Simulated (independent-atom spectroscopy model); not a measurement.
Computed as the mass-weighted sum of elemental attenuation coefficients from the Elam tables. Densities come from database cells, mostly DFT-relaxed, and some compounds are hypothetical. Photon energy 50 keV.

Question: Order these materials by μ/ρ (cm²/g), smallest first.
A. Li₂MnSnO₄ (4.81 g/cm³)
B. EuFe₄P₁₂ (5.262 g/cm³)
C. CuSO₄ (3.939 g/cm³)
D. Dy₇Cu₃Te₁₂ (6.94 g/cm³)
E. K₂Cr₄CoH₄O₁₆ (2.606 g/cm³)
F. KYbSiS₄ (3.627 g/cm³)

Answer: E (0.9466), C (1.243), F (2.695), B (4.594), A (5.487), D (7.988).
